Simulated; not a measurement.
Ti$_{2}$AlN in space group P6_3/mmc (No. 194; Ti on 4f, Al on 2d, N on 2a) under volume change, DFT-PBEsol with PAW potentials, shape and atoms relaxed at each volume.

```
V (Å³/atom)  E − E(relaxed) (meV/atom)  P (GPa)
-----------  -------------------------  -------
11.718                            63.0    18.94
12.104                            26.5    11.59
12.490                             6.3     5.33
12.876                             0.0     0.00
13.263                             5.6    -4.58
13.649                            21.5    -8.45
14.035                            45.9   -11.77
```

Task: What does a third-order Birch–Murnaghan fit give for V₀, B₀ and B′?

Result: V₀ = 12.88 Å³/atom, B₀ = 164 GPa, B′ = 4.3.

The first step of the workflow began from a Materials Project structure, measured or hypothetical; the Crystallography Open Database copy checked does not list it. Whether it is the stable phase at ambient conditions was not checked. The cell was relaxed with PBEsol under the symmetry of its start; of distortions, only those at the zone centre were tested. The run is not spin-polarised.

Potentials: the later of the program's two PAW sets.
